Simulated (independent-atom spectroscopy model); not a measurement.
X-ray reflectivity of CdTe / SiC

Simulated: specular X-ray reflectivity by Parratt recursion with Névot-Croce roughness and Henke factors; no beam divergence or background; θ is the grazing angle of incidence, not 2θ. Photon energy 8047.8 eV; layers from the top.

```tsv
layer	density (g/cm³)	thickness (nm)	roughness of its top (nm)
CdTe	5.62	13.9	0.66
SiC	3.21	substrate	0.97
```

```
θ (°)  log₁₀ R
  0.1    -0.03
 0.15    -0.06
  0.2    -0.08
 0.25    -0.14
  0.3    -0.34
 0.35    -0.68
  0.4    -1.26
 0.45    -1.88
  0.5    -1.93
 0.55    -1.94
  0.6    -2.13
 0.65    -2.48
  0.7    -2.87
 0.75    -2.98
  0.8    -2.92
 0.85    -2.96
  0.9    -3.14
 0.95    -3.42
    1    -3.70
 1.05    -3.77
  1.1    -3.74
 1.15    -3.78
  1.2    -3.93
 1.25    -4.16
  1.3    -4.38
 1.35    -4.48
  1.4    -4.49
 1.45    -4.54
  1.5    -4.66
 1.55    -4.85
  1.6    -5.04
 1.65    -5.15
  1.7    -5.21
 1.75    -5.28
  1.8    -5.39
 1.85    -5.54
  1.9    -5.71
 1.95    -5.84
    2    -5.93
 2.05    -6.02
```

The reflectivity stays below one half from 0.3° on. Away from its ends the grid shows 2 minima deeper than 0.02 in log₁₀ R, and log₁₀ R is -6.0 at 2.05°.
